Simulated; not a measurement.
**LuSc$_{2}$O$_{6}$ in the program, settings compared**

Run with:

```bash
dft run input.yaml --threads 1 --pin off --max-ram 2560MiB --backend cpu --events-out ev --progress --plain --runs-dir out
```

input.yaml:

```yaml
crystal:
  lattice:
    - [0.0, 3.916338, 0.0]
    - [5.096994, -1.958169, 0.0]
    - [-1.613659, 1.958169, -6.295229]
  atoms:
    - { symbol: Lu, position: [0.0, 0.0, 0.0] }
    - { symbol: Sc, position: [0.82356, 0.25605, 0.60893] }
    - { symbol: Sc, position: [0.17644, 0.74395, 0.39107] }
    - { symbol: O, position: [0.97718, 0.64608, 0.69172] }
    - { symbol: O, position: [0.02282, 0.35392, 0.30828] }
    - { symbol: O, position: [0.65272, 0.20014, 0.8947] }
    - { symbol: O, position: [0.34728, 0.79986, 0.1053] }
    - { symbol: O, position: [0.28053, 0.15575, 0.59469] }
    - { symbol: O, position: [0.71947, 0.84425, 0.40531] }
  symmetry: { tolerance: 0.0003 }
kpoints:
  mp_grid: { grid: [5, 5, 5], shift: [0, 0, 0] }
magnetization:
  spin_polarized: false
scf:
  occupations: { method: fermi_dirac }
hamiltonian:
  pseudopotentials: { kind: paw }
  xc: pbesol
basis:
  ecutwfc: 420
output:
  forces: true
  stress: true
  eigenvalues: true
  write_density: true
  write_potential: true
  elf: true
  volumetric_format: npy
```

Origin of the cell: a known structure type with other elements, at an estimated volume, so it need not be a known compound.

The smearing width isn't typed, so it takes its default of 0.1 eV.

Output of this run (shortened):

```
Pseudopotentials: kind: paw
Pseudopotential: Lu, paw, valence charge 25, recommended cutoff 420 eV (normal), Lu.paw
Pseudopotential: Sc, paw, valence charge 11, recommended cutoff 420 eV (normal), Sc.paw
Pseudopotential: O, paw, valence charge 6, recommended cutoff 420 eV (normal), O.paw
Functional definition: PBEsol
  exchange = pbesol_x
  correlation = pbesol_c
Crystal: 9 atoms, lattice volume = 125.663 Å³
Basis set: ecut = 420 eV, 2465 PW (Γ), exchange–correlation on 54×80×96 points (8 copies of the dense FFT grid, shifted against one another)
Bands: 51, of which v1, the nominal top of the filled ones, is band 42 counted from 1 (41 counted from 0)
Symmetry: 4 space group operations
Space group: C2/m (ITA 12), of the structure as read, at distance tolerance 1.5e-3 Å
k-points: 39 of 125
[… 8 lines left out …]
Initial density: superposition of atomic densities (neutral atoms: chi_scale 0, normalization atom), corrected by the library's trained network
Functional: x = pbesol(κ = 0.804, μ = 0.123457), c = pbesol(β = 0.046)
SCF iter   1: F=—  HF=-22205.960364 eV  Δρ=1.68e-2  dr2=3.52e-1  defer=19
SCF iter   2: F=—  HF=-22205.893479 eV  Δρ=7.21e-3  dr2=5.32e-2  defer=90
SCF iter   3: F=—  HF=-22205.918191 eV  Δρ=6.76e-3  dr2=5.32e-2  defer=90
SCF iter   4: F=—  HF=-22205.886109 eV  Δρ=2.33e-3  dr2=7.10e-3  defer=88
SCF iter   5: F=—  HF=-22205.886022 eV  Δρ=6.82e-4  dr2=7.46e-4  defer=88
SCF iter   6: F=—  HF=-22205.886026 eV  Δρ=2.82e-4  dr2=1.29e-4  defer=88
SCF iter   7: F=—  HF=-22205.886020 eV  Δρ=1.28e-4  dr2=2.33e-5  defer=88
SCF iter   8: F=—  HF=-22205.885959 eV  Δρ=5.04e-5  dr2=4.93e-6  defer=88
SCF iter   9: F=—  HF=-22205.885958 eV  Δρ=1.82e-5  dr2=4.74e-7  defer=88
SCF iter  10: F=-22205.885958 eV  HF=-22205.885958 eV  Δρ=5.23e-6  dr2=3.44e-8
SCF 1 converged in 10 iterations: F = -22205.885958 eV  dr2 = 3.44e-8
SCF converged after 10 iterations
Free energy (F): -22205.885958 eV
Harris-Foulkes:  -22205.885958 eV  (|F-HF|=2.94e-8)
Internal energy: -22205.477419 eV  (E = F + TS)
E sigma→0 (E₀):  -22205.681688 eV
Entropy (-TS):   -0.408539 eV (-45.393 meV/atom)
Fermi energy:    5.841647 eV
--- Per-component energies (eV) ---
  E_band       = -518.417516
  E_kinetic    = 1982.892851
  E_local      = -11658.480309  (includes V_loc(G=0)·N_el)
  E_nonlocal   = 1031.761152
  E_hartree    = 4641.491536
  E_xc         = -858.774761
  E_vxc        = -1073.385083  (∫ρ·V_xc dr)
  E_paw        = -10026.180718  (= ΣΔE_a)
  E_vpaw       = -84.210996  (= ΣTr[D̂ρ^β])
  E_aug_tail   = 0.014429  (compensation charges beyond the density's cutoff)
  E_ewald      = -7319.863543
  E_core_change = 1.661945  (= ΣΔE_core)
  E_smearing   = -0.408539  (= −TS)
  Σ components = -22205.885958   (vs F -22205.885958, Δ=0.00e0)
--- Forces (eV/Å), atoms counted from 1 ---
  atom   1  Lu     0.000000     0.000000     0.000000
  atom   2  Sc    -0.434074    -0.000000     1.249509
[… 2 lines left out …]
  atom   5  O     -1.908187    -0.000000     1.495377
  atom   6  O     -1.450796     0.000000    -1.665873
  atom   7  O      1.450796    -0.000000     1.665873
  atom   8  O     -0.245200     0.000000    -0.314733
  atom   9  O      0.245200    -0.000000     0.314733
  max |Σ_I F_I| component: 0.0 eV/Å
--- Stress (GPa, compression-positive) ---
        2.233808      -0.000000       0.524296
       -0.000000      -3.299534       0.000000
        0.524296       0.000000      -2.189566
  P = ⅓ Tr σ = -1.0851 GPa (-10.851 kbar)
```

The same input was run again with these changes:

1. `hamiltonian.hubbard` default → { sites: [{ species: Sc, l: d, u_eff: 1.0 }], double_counting: fll }; `scf.initial_density.chi_scale` default → 0.3
2. `scf.lower_state_search` default → standard; `kpoints.mp_grid.shift` [0, 0, 0] → [0.5, 0.5, 0.5]
3. `basis.xc_grid` default → 4; `crystal.symmetry` { tolerance: 0.0003 } → { detect: false }
4. `scf.mixing` default → { algorithm: broyden, beta: 1.5, ndim: 1, preconditioner: none }; `scf.max_iter` default → 50

```csv
run,end,SCF iterations,P (GPa),max force component (eV/Å),moment (μB),ΔE(σ→0) (meV/atom)
base,converged,10,-1.09,1.908,–,0
1,converged,23,-0.24,2.009,–,–
2,converged,10,-1.01,1.916,–,1.26
3,converged,10,-1.09,1.908,–,0.00
4,input refused,0,–,–,–,–
```

Energies are compared only where functional, datasets, charge and starting cell are the same.

Caveats of the base run: no moments, though an odd count or open d shells may carry them; no spin-orbit coupling, though heavy elements are present; the k mesh is coarse if the cell is a metal.

Run 2: the k mesh keeps only part of the crystal's symmetry.

The base run ran for 12 s on 1 thread of Intel(R) Xeon(R) 6975P-C (Granite Rapids), with other jobs on the host, peak memory 0.56 GiB, from the program's own first density.
